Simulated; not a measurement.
Polymorphs of Al, each relaxed with plane-wave PAW PBEsol:

A: simple cubic (Pm-3m)
a = 2.7010 Å, b = 2.7010 Å, c = 2.7010 Å, α = 90.00°, β = 90.00°, γ = 90.00°

| atom | site | symmetry | x | y | z |
|---|---|---|---|---|---|
| Al | 1a | m-3m | 0.0000 | 0.0000 | 0.0000 |

B: fcc (Cu type) (Fm-3m)
a = b = c = 4.0140 Å, α = β = γ = 90.00°

```csv
atom,site,symmetry,x,y,z
Al,4a,m-3m,0.0000,0.0000,0.0000
```

C: Fd-3m
a = b = c = 7.4297 Å, α = β = γ = 90.00°

| atom | site | symmetry | x | y | z |
|---|---|---|---|---|---|
| Al | 8a | -43m | 0.0000 | 0.0000 | 0.0000 |
| Al | 16d | .-3m | 0.6250 | 0.6250 | 0.6250 |

Q: Rank these by energy per atom at 0 K (lowest first), as PBEsol gives it.

A: B (+0 meV/atom), C (+166 meV/atom), A (+402 meV/atom)

Typed or built starts, not in the databases checked: A; C. Not the usual ambient phase: A; C. Unstable at this level: A; C. All cells were relaxed under the symmetry of their starts (and spin orders); stability against distortions was not tested throughout.

Energies hold the estimated change up to a 700 eV cutoff; steps of a few meV lie near the error of the meshes.

Potentials: the earlier of the program's two PAW sets. The files were generated under PBE; for other functionals the program regenerates the frozen cores, and for LDA and PBEsol the local potential too.
